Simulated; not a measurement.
## ScPt: ideal fracture toughness from elastic constants and surface energies

Plane-wave DFT with scalar-relativistic PAW potentials. The crystal relaxes under PBE to Pm-3m with a = 3.303 Å, 18.02 Å³/atom. No spin polarisation.

Elastic constants with relaxed ions (PBEsol, cell Pm-3m with a = 3.260 Å, 420 eV, 14×14×14 k points) give Hill averages B = 151 GPa, G = 46 GPa, E = 125 GPa and ν = 0.362. Slabs with like faces (PBEsol) give, in J/m²:
| face, outer plane | planes | as cut | relaxed |
| --- | --- | --- | --- |
| (110) ScPt | 5 | 1.48 | 1.33 |

Estimate the Griffith toughness for cleavage on the cheapest of these faces, and the stress that breaks a crystal with an inner crack of half-length 1 μm.

The cheapest face computed is (110) ScPt, γ = 1.33 J/m². A crack makes two faces, so G_c = 2γ = 2.65 J/m². In plane strain K_Ic = √(2γE/(1 − ν²)) = 0.62 MPa √m (0.65 with the unrelaxed γ). With σ_f = K_Ic/√(πa) and a = 1 μm the crystal breaks at 348 MPa. The estimate takes isotropic averages for a single crystal and only the faces computed, and it counts no plastic work. Zener's ratio is 1.85, so the isotropic E is rough for this face. The slab has 5 planes, so γ still depends on its thickness. Pugh's ratio G/B = 0.30 is under 0.5, on the ductile side, where dislocations are likely to blunt the crack and real toughness is far higher.

Spin–orbit coupling is left out, which can shift energies with elements as heavy as these.

Wall time of the runs, where recorded: PBEsol cell relaxation (2 atoms), 16 s; PBE cell relaxation (2 atoms), 32 s; PBEsol single point (2 runs, 2 to 10 atoms), 10 to 95 s each; PBEsol elastic-constant run (2 atoms), 1.8 min; PBEsol relaxation (10 atoms), 9.3 min. They ran on one thread of various Arm Neoverse and Intel Xeon processors (where recorded). Each time covers all that its run computed. Some hosts were shared, so the times are rough. The program was a development build.
